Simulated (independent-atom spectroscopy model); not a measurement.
## Lu₄C₇: ion backscattering

Material: Lu₄C₇, density 8.947 g/cm³ (from a DFT-relaxed cell). Calculated for a thin film: kinematic factor at the mean atomic weight, Rutherford cross section in the laboratory frame with L'Ecuyer screening, area = atoms × cross section. Energy loss, isotope splitting and nuclear resonances are left out, resolution is ideal, and atoms about as light as the ion give no peak.

Conditions: 2.3 MeV ⁴He ions, scattering angle 150°.

```tsv
energy (keV)	assignment	relative intensity	kinematic factor	cross section (b/sr)
629	C	1.0	0.2736	0.0329
2112	Lu	100.0	0.9182	5.60
```
